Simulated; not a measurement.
A run. Input:

Input:
```yaml
crystal:
  lattice:
    - [4.0630273807, 0.0, 0.0]
    - [-2.0315136904, 3.518684928, 0.0]
    - [0.0, 0.0, 6.1633940594]
  atoms:
    - { symbol: Ti, position: [0.0, 0.0, 0.0] }
    - { symbol: Ti, position: [0.0, 0.0, 0.5] }
    - { symbol: Sb, position: [0.3333333333, 0.6666666667, 0.25] }
    - { symbol: Sb, position: [0.6666666667, 0.3333333333, 0.75] }
kpoints:
  mp_grid: { grid: [12, 12, 7] }
  band_path:
    path:
      - [[0.0, 0.0, 0.0], [0.5, 0.0, 0.0], [0.3333333333, 0.3333333333, 0.0], [0.0, 0.0, 0.0], [0.0, 0.0, 0.5], [0.5, 0.0, 0.5], [0.3333333333, 0.3333333333, 0.5], [0.0, 0.0, 0.5]]  # Γ-M-K-Γ-A-L-H-A
      - [[0.5, 0.0, 0.5], [0.5, 0.0, 0.0]]  # L-M
      - [[0.3333333333, 0.3333333333, 0.5], [0.3333333333, 0.3333333333, 0.0]]  # H-K
    npoints: 12
hamiltonian:
  xc: r2scan
  pseudopotentials: { kind: paw }
scf:
  n_extra_bands: 8
  convergence: { dr2_threshold: 0.0000000001 }
  occupations: { method: gaussian, width: 0.05 }
checkpoint: { write: metal.run }
output:
  forces: true
  stress: true
  eigenvalues: true
  cutoff_correction: 700 eV
  dos:
    e_range: [-15.0, 12.0]
    de: 0.05
    nscf_kmesh: { grid: [18, 18, 10] }
    projected: { site_lists: { cell: [Sb, Ti] } }
```

Output (shortened):

```
Pseudopotential: Ti, paw, valence charge 12
Pseudopotential: Sb, paw, valence charge 15
Functional definition: r2SCAN
Crystal: 4 atoms, lattice volume = 88.115 Å³
Basis set: ecut = 500 eV, 2249 PW (Γ), exchange–correlation on 120×120×180 points (64 copies of the dense FFT grid, shifted against one another)
Bands: 35, of which v1, the nominal top of the filled ones, is band 27 counted from 1 (26 counted from 0)
Symmetry: 24 space group operations
Space group: P63/mmc (ITA 194), of the structure as read, at distance tolerance 4.4e-5 Å
k-points: 76 of 1008
SCF iter   1: F=—  HF=-18009.240782 eV  |F-HF|=—  |Δ(HF+E_count)|=         —  Δρ=1.40e-2  dr2=2.18e-1  dr2_τ=2.39e-2  ethr=1.77e-3  ⟨swp⟩=6.1  Hψ=11951  notcnv=0
preconditioner: auto → Kerker (q_TF=auto, 2.514 Å⁻¹)
SCF iter   2: F=—  HF=-18009.289939 eV  |F-HF|=—  |Δ(HF+E_count)|=   4.92e-2  Δρ=3.55e-3  dr2=6.00e-3  dr2_τ=3.44e-3  ethr=4.04e-4  ⟨swp⟩=2.5  Hψ=5428  notcnv=0  defer=140
SCF iter   3: F=—  HF=-18009.293231 eV  |F-HF|=—  |Δ(HF+E_count)|=   3.29e-3  Δρ=2.19e-3  dr2=2.62e-3  dr2_τ=2.27e-4  ethr=1.11e-5  ⟨swp⟩=2.3  Hψ=3633  notcnv=0  defer=140
SCF iter   4: F=—  HF=-18009.295328 eV  |F-HF|=—  |Δ(HF+E_count)|=   2.10e-3  Δρ=3.39e-4  dr2=1.17e-4  dr2_τ=3.34e-6  ethr=4.85e-6  ⟨swp⟩=2.5  Hψ=3975  notcnv=0  defer=140
SCF iter   5: F=—  HF=-18009.295400 eV  |F-HF|=—  |Δ(HF+E_count)|=   7.23e-5  Δρ=1.04e-4  dr2=1.32e-5  dr2_τ=2.96e-7  ethr=2.17e-7  ⟨swp⟩=2.0  Hψ=3207  notcnv=0  defer=140
SCF iter   6: F=—  HF=-18009.295400 eV  |F-HF|=—  |Δ(HF+E_count)|=   2.20e-7  Δρ=2.59e-5  dr2=1.09e-6  dr2_τ=1.15e-8  ethr=2.45e-8  ⟨swp⟩=2.0  Hψ=3202  notcnv=0  defer=140
SCF iter   7: F=—  HF=-18009.295404 eV  |F-HF|=—  |Δ(HF+E_count)|=   4.03e-6  Δρ=1.38e-5  dr2=3.19e-7  dr2_τ=6.53e-9  ethr=2.02e-9  ⟨swp⟩=2.3  Hψ=3218  notcnv=0  defer=140
SCF iter   8: F=—  HF=-18009.295404 eV  |F-HF|=—  |Δ(HF+E_count)|=   2.02e-9  Δρ=2.89e-6  dr2=8.43e-9  dr2_τ=4.14e-10  ethr=5.91e-10  ⟨swp⟩=2.0  Hψ=3065  notcnv=0  defer=140
SCF iter  10: F=-18009.295404 eV  HF=-18009.295404 eV  |F-HF|=3.64e-12  |Δ(HF+E_count)|=  4.29e-10  Δρ=3.07e-7  dr2=8.53e-11  dr2_τ=3.77e-12  ethr=1.00e-12  ⟨swp⟩=8.2  Hψ=12917  notcnv=0
SCF 1 converged in 10 iterations: F = -18009.295404 eV  dr2 = 8.53e-11
NSCF: frozen V_eff on 111 k-points
NSCF: frozen V_eff on 222 k-points
SCF converged after 10 iterations
Free energy (F): -18009.295404 eV
Harris-Foulkes:  -18009.295404 eV  (|F-HF|=3.64e-12)
Internal energy: -18009.292822 eV  (E = F + TS)
E sigma→0 (E₀):  -18009.294113 eV
Entropy (-TS):   -0.002582 eV (-0.646 meV/atom)
Estimated correction to a cutoff of 700 eV: -0.005869 eV
Fermi energy:    12.443240 eV
--- Per-component energies (eV) ---
  E_band       = -658.935969
  E_kinetic    = 960.367897
  E_local      = -4716.065178  (includes V_loc(G=0)·N_el)
  E_nonlocal   = 746.030526
  E_hartree    = 2086.844209
  E_xc         = -441.888772
  E_vxc        = -472.743914  (∫ρ·V_xc dr)
  E_paw        = -11322.094260  (= ΣΔE_a)
  E_vpaw       = -1382.178632  (= ΣTr[D̂ρ^β])
  E_aug_tail   = 0.000185  (compensation charges beyond the density's cutoff)
  E_vtau       = 31.964838  (kinetic-family band-sum trace: ∫τ·v_τ [+ j·A + Jᵃ·Aᵃ] dr)
  E_ewald      = -5322.992589
  E_core_change = 0.505160  (= ΣΔE_core)
  E_smearing   = -0.002582  (= −TS)
  E_closure    =  0.000000  (closes the sum)
  Σ components = -18009.295404   (vs F -18009.295404, Δ=0.00e0)
  [band-id]    e_kinetic+e_local+e_nonlocal+2·e_hartree+e_vxc+e_vpaw+e_augmentation_tail+e_vtau = -658.935859   (vs E_band -658.935969, Δ=1.10e-4)
--- Forces (eV/Å), atoms counted from 1 ---
  atom   1  Ti     0.00000000     0.00000000     0.00000000
  atom   2  Ti     0.00000000     0.00000000     0.00000000
  atom   3  Sb     0.00000000     0.00000000     0.00000000
  atom   4  Sb     0.00000000     0.00000000     0.00000000
  max |Σ_I F_I| component: 9.25e-18 eV/Å
--- Stress (GPa, compression-positive) ---
       -0.005741       0.000000       0.000000
        0.000000      -0.005741       0.000000
        0.000000       0.000000      -0.002001
  P = ⅓ Tr σ = -0.0045 GPa (-0.045 kbar)
--- Band table (eV; the first three rows and the last of 76) ---
  k-point 0: bands = ["-47.4977", "-47.4759", "-22.7988", "-22.7988", "-22.7742", "-22.7742", "-22.6456", "-22.4162", "-17.1189", "-17.1189", "-17.0901", "-17.0901", "-17.0836", "-17.0779", "-17.0767", "-17.0767", "-17.0651", "-17.0651", "0.4293", "3.0218", …
  k-point 1: bands = ["-47.4966", "-47.4770", "-22.7976", "-22.7976", "-22.7754", "-22.7754", "-22.6344", "-22.4278", "-17.1174", "-17.1174", "-17.0915", "-17.0915", "-17.0834", "-17.0782", "-17.0761", "-17.0761", "-17.0657", "-17.0657", "0.5096", "2.7710", …
  k-point 2: bands = ["-47.4936", "-47.4800", "-22.7942", "-22.7942", "-22.7788", "-22.7788", "-22.6030", "-22.4600", "-17.1135", "-17.1135", "-17.0955", "-17.0955", "-17.0825", "-17.0790", "-17.0745", "-17.0745", "-17.0673", "-17.0673", "0.7473", "2.2252", …
  k-point 75: bands = ["-47.4881", "-47.4833", "-22.8018", "-22.8018", "-22.7940", "-22.7940", "-22.5564", "-22.5067", "-17.1099", "-17.1050", "-17.1050", "-17.1028", "-17.0730", "-17.0730", "-17.0672", "-17.0672", "-17.0651", "-17.0622", "2.8146", "2.8146", …
```

Cost: very roughly 70 core-seconds on shared cores.

Space group P6_3/mmc (NiAs type). The first step of the workflow began from a Materials Project structure, measured or hypothetical; the Crystallography Open Database files this formula in space group No. 194, but the cells were not matched. Its standing as an ambient phase is unchecked. The cell was relaxed with r²SCAN under the symmetry of its start; its stability against distortions is not shown here. The run is not spin-polarised. Scalar-relativistic: spin–orbit coupling is off unless named, which matters more the heavier the elements.

Potentials: the later of the program's two PAW sets.

The program is a plane-wave DFT code.
